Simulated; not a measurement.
A plane-wave DFT run (scalar-relativistic PAW potentials unless the input names others): input and command.

```yaml
crystal:
  lattice:
    - [0.0, 5.7796555136, 5.7796555136]
    - [5.7796555136, 0.0, 5.7796555136]
    - [5.7796555136, 5.7796555136, 0.0]
  atoms:
    - { symbol: Kx, position: [0.75, 0.75, 0.75] }
    - { symbol: K, position: [0.25, 0.25, 0.25] }
    - { symbol: In, position: [0.5, 0.5, 0.5] }
    - { symbol: In, position: [0.0, 0.0, 0.0] }
    - { symbol: Br, position: [0.7638340245, 0.2361659755, 0.2361659755] }
    - { symbol: Br, position: [0.2361659755, 0.2361659755, 0.7638340245] }
    - { symbol: Br, position: [0.2361659755, 0.7638340245, 0.7638340245] }
    - { symbol: Br, position: [0.2361659755, 0.7638340245, 0.2361659755] }
    - { symbol: Br, position: [0.7638340245, 0.2361659755, 0.7638340245] }
    - { symbol: Br, position: [0.7638340245, 0.7638340245, 0.2361659755] }
basis:
  ecutwfc: 420
kpoints:
  mp_grid: { grid: [6, 6, 6] }
hamiltonian:
  xc: pbe
scf:
  occupations: { method: gaussian, width: 0.02 }
  max_iter: 60
output:
  forces: true
  eigenvalues: true
  stress: true
```

```bash
dft run input.yaml --threads 1 --pin off --max-ram 2560MiB --backend cpu --events-out ev --progress --plain --runs-dir out
```

Task: Will this input run?

Result: The program refuses it, because of an unknown element (crystal.atoms[0].symbol: "K" → "Kx"). With the sound run's settings it is accepted.

Abridged log:
```
Error: YAML parse error: error: line 7 column 17: `Kx` is not an element symbol (H … Og, case-exact)
 --> <input>:7:17
  |
5 |     - [5.7796555136, 5.7796555136, 0.0]
6 |   atoms:
7 |     - { symbol: Kx, position: [0.75, 0.75, 0.75] }
  |                 ^ `Kx` is not an element symbol (H … Og, case-exact)
8 |     - { symbol: K, position: [0.25, 0.25, 0.25] }
9 |     - { symbol: In, position: [0.5, 0.5, 0.5] }
  |
```